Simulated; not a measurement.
LuAlN2:
```xyz
4
Lattice="3.3980 0.0000 0.0000 -1.6990 2.9428 0.0000 0.0000 0.0000 5.3442" Properties=species:S:1:pos:R:3 pbc="T T T"
Lu     0.0000     1.9618     5.3140
N      0.0000     1.9618     2.2112
Al     1.6990     0.9809     2.7064
N      1.6990     0.9809     4.5720
```

Cartesian axes are those of the cell as given.

### Question
Give the high-frequency dielectric tensor and the Born effective charge tensors of the independent atoms from DFPT, DFT-PBEsol with PAW potentials.

### Answer

ε∞:
```
6.16  0.00  0.00
0.00  6.16  0.00
0.00  0.00  5.75
```
Z* of atom 1 (Lu), rows: field, columns: displacement, in e:
```
2.87  0.00  0.00
0.00  2.87  0.00
0.00  0.00  2.76
```
Z* of atom 2 (N), rows: field, columns: displacement, in e:
```
-2.59   0.00   0.00
 0.00  -2.59   0.00
 0.00   0.00  -2.94
```
Z* of atom 3 (Al), rows: field, columns: displacement, in e:
```
2.66  0.00  0.00
0.00  2.66  0.00
0.00  0.00  2.79
```
Z* of atom 4 (N), rows: field, columns: displacement, in e:
```
-2.94   0.00   0.00
 0.00  -2.94   0.00
 0.00   0.00  -2.61
```

Space group P3m1. The start of the workflow was typed in or built on a structure type; neither database checked (COD, Materials Project) lists it. Whether it is the stable phase at ambient conditions was not checked. The cell was relaxed with PBEsol under the symmetry of its start; whether a distortion lowers the energy is not shown. Scalar-relativistic: spin–orbit coupling is off unless named, which matters more the heavier the elements.

Potentials: the earlier of the program's two PAW sets. The files were generated under PBE; for other functionals the program regenerates the frozen cores, and for LDA and PBEsol the local potential too.
